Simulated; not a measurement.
An input:

Input:
```yaml
crystal:
  lattice:
    - [-3.48417, 3.48417, 3.48417]
    - [3.48417, -3.48417, 3.48417]
    - [3.48417, 3.48417, -3.48417]
  atoms:
    - { symbol: Ge, position: [0.5, 0.0, 0.7989] }
    - { symbol: Ge, position: [0.5, 0.0, 0.2011] }
    - { symbol: Ge, position: [0.7011, 0.7011, 0.7011] }
    - { symbol: Ge, position: [0.2989, 0.2989, 0.2989] }
    - { symbol: Ge, position: [0.0, 0.7989, 0.5] }
    - { symbol: Ge, position: [0.0, 0.2011, 0.5] }
    - { symbol: Ge, position: [0.7989, 0.5, 0.0] }
    - { symbol: Ge, position: [0.2011, 0.5, 0.0] }
kpoints:
  mp_grid: { grid: [8, 8, 8] }
hamiltonian:
  xc: r2scan
  pseudopotentials: { kind: paw }
scf:
  occupations: { method: gaussian, width: 0.05 }
relax:
  f_tol: 0.002
  max_steps: 60
  cell: { stress_tol: 0.008 }
output: { eigenvalues: true }
```

Q: How many symmetry operations and irreducible k-points will the run report?

A: 24 operations, 35 of 512 k-points.

Q: With a cutoff of 500 eV, how many plane waves at Γ?

A: 4213.

It took very roughly 2.4 core-minutes on shared server cores.

Space group Ia-3. The workflow started from a Materials Project entry (that database holds measured and hypothetical structures alike); the Crystallography Open Database copy checked does not list it. It is not the phase usual at ambient conditions (space group No. 227). The r²SCAN relaxation kept the symmetry of its start; its stability against distortions is not shown here.

Potentials: the later of the program's two PAW sets.

The program is a plane-wave DFT code.
